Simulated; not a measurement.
TePt (Cmcm), relaxed with PBEsol (plane waves, PAW): a = 3.9373 Å, b = 10.5270 Å, c = 3.8908 Å, α = 90.00°, β = 90.00°, γ = 90.00°.

| Property | Value |
|---|---|
| ΔH_f (eV/atom) | -0.15 |
| B₀ by P(V) fit (GPa) | 140 |

### Question
The same phase is relaxed and computed with r²SCAN in the same code. What are the cell and these values now?

### Answer
a = 3.9823 Å, b = 10.7901 Å, c = 3.8890 Å, α = 90.00°, β = 90.00°, γ = 90.00°.

- ΔH_f (eV/atom): -0.11
- B₀ by P(V) fit (GPa): 106

Typed or built starts, not in the databases checked: TePt, Cmcm (Te on 4c, Pt on 4c). All cells were relaxed under the symmetry of their starts (and spin orders); stability against distortions was not tested throughout. Named crystals with no word on spin ran without spin polarisation. Spin–orbit coupling is left out wherever it is not named.

Potentials: the earlier of the program's two PAW sets. The files were generated under PBE; for other functionals the program regenerates the frozen cores, and for LDA and PBEsol the local potential too.

The program is a plane-wave DFT code.

Formation energies count from the lowest solids of the elements computed at the same level, not from gases.
